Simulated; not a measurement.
MoS:
```yaml
crystal:
  lattice:
    - [2.97051, 0.00000, 0.00000]
    - [0.00000, 2.97051, 0.00000]
    - [0.00000, 0.00000, 2.97051]
  atoms:
    - { symbol: Mo, position: [0.00000, 0.00000, 0.00000] }
    - { symbol: S, position: [0.50000, 0.50000, 0.50000] }
```

Relaxed with PBEsol. Special points in fractions of this cell's reciprocal vectors: Γ (0.000, 0.000, 0.000); X (0.000, 0.500, 0.000); M (0.500, 0.500, 0.000); R (0.500, 0.500, 0.500).

Task: List the band energies nearest the Fermi level at these points for PBEsol with spin–orbit coupling (plane waves, PAW).

Result: In eV from the Fermi level; about four levels below and three above (degenerate sets whole), none deeper than 8.9 eV; points with the same levels are listed once.

| k | below | above |
|---|---|---|
| Γ | -2.39 -2.39 -2.39 -2.39 | 0.72 0.72 0.72 0.72 |
| X | -4.43 -4.43 -3.19 -3.19 | 1.32 1.32 2.33 2.33 |
| M | -1.29 -1.29 -1.16 -1.16 | 0.51 0.51 2.88 2.88 |
| R | -8.69 -8.69 -8.69 -8.69 | 2.80 2.80 3.02 3.02 3.02 3.02 |

Space group Pm-3m (CsCl type). A made-up cell: these elements were put on the sites of a structure type; neither database checked (COD, Materials Project) lists it. Its standing as an ambient phase is unchecked. The PBEsol relaxation kept the symmetry of its start; its stability against distortions is not shown here. No spin polarisation was allowed.

Potentials: the earlier of the program's two PAW sets. The files were generated under PBE; for other functionals the program regenerates the frozen cores, and for LDA and PBEsol the local potential too.
